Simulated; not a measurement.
**Si3Ge and its competing phases**

Level of theory: DFT PBE, scalar-relativistic, plane waves, PAW. Settings: cutoff 420 eV, Γ-centred meshes spaced at most about 0.3 Å⁻¹, and about 0.25 Å⁻¹ or finer for metals (2π included), Gaussian smearing. No spin polarisation.

Energies over the elements count from the elements' standard structures at the same level, with no fitted energy shifts.

All energies are static (0 K, no zero-point motion).

The competitors are the elements and 3 reference phases of this chemical system (from databases or known types: Si7Ge, SiGe, SiGe2), relaxed at the same level; other known phases may be missing.

The candidate was reached from: Nb3In type (Cmmm).

```cif
data_structure
_symmetry_space_group_name_H-M 'Cmmm'
_symmetry_Int_Tables_number 65
_cell_length_a 3.3930
_cell_length_b 4.3979
_cell_length_c 8.5317
_cell_angle_alpha 90.000
_cell_angle_beta 90.000
_cell_angle_gamma 90.000
_cell_volume 127.31
loop_
_atom_site_label
_atom_site_type_symbol
_atom_site_symmetry_multiplicity
_atom_site_Wyckoff_symbol
_atom_site_fract_x
_atom_site_fract_y
_atom_site_fract_z
_atom_site_occupancy
Si1 Si 4 l 0.50000 0.00000 0.72939 1
Si2 Si 2 d 0.00000 0.00000 0.50000 1
Ge1 Ge 2 a 0.00000 0.00000 0.00000 1
```

Task: Into what would it decompose?

Result: Its formation energy is 0.505 eV/atom. The lowest competing mixture at this composition is this:

| phase | space group | source | share of atoms | ΔE_f (eV/atom) |
| --- | --- | --- | --- | --- |
| Si | - | element | 0.7500 | -0.0007 |
| Ge | - | element | 0.2500 | -0.0032 |

The lowest database cells of Si (-0.0007) and Ge (-0.0032) lie slightly below the reference, hence the non-zero entries.

The mixture lies at -0.001 eV/atom, and the candidate lies 0.51 eV/atom above it. The candidate matches no cell in the subsets of the Crystallography Open Database and the Materials Project at hand. The margin is far too high for a likely synthesis.
